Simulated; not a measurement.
Formation energies at 0 K from LDA in a plane-wave PAW code, against the elements in the same set-up, with no fitted corrections:

```json
[
 {"phase": "TaSe3, P2_1/m (Pearson symbol mP16)", "ΔH_f (eV/atom)": "-0.705"},
 {"phase": "Ta2Se, P4/nmm (Ta on 2c, Ta on 2c, Se on 2c)", "ΔH_f (eV/atom)": "-0.488"}
]
```

Is TaSe2, P-3 (Pearson symbol hP39) stable against these phases and the elements? Estimate its formation energy too.

Its ΔH_f is -0.832 eV/atom. The lowest competing mixture is 0.80 TaSe3 + 0.20 Ta2Se (fractions of atoms) at -0.661 eV/atom, so it lies 170 meV/atom below it and is stable within this set. This cell is a charge-density-wave superstructure of the 1T polymorph. Other polymorphs of TaSe2 are not compared here, among them 2H, the usual stable form at ambient conditions, so this doesn't show that P-3 is the ground state of TaSe2. The full set behind this holds at least three quarters of the ordered compounds of these elements in the selection from the Crystallography Open Database that was checked; others could change the result.

Typed or built starts, not in the databases checked: TaSe2, P-3 (Pearson symbol hP39). Standing as an ambient phase not checked: TaSe3, P2_1/m (Pearson symbol mP16); Ta2Se, P4/nmm (Ta on 2c, Ta on 2c, Se on 2c). Weakly bound layers, chains or molecules computed without a dispersion correction, so cells and soft constants are ill determined: TaSe2, P-3 (Pearson symbol hP39); TaSe3, P2_1/m (Pearson symbol mP16); Ta2Se, P4/nmm (Ta on 2c, Ta on 2c, Se on 2c). All cells were relaxed under the symmetry of their starts (and spin orders); stability against distortions was not tested throughout. Rows with no word on spin ran without spin polarisation. Spin–orbit coupling is left out wherever it is not named.

Potentials: the later of the program's two PAW sets.

Formation energies count from the lowest solids of the elements computed at the same level, not from gases.
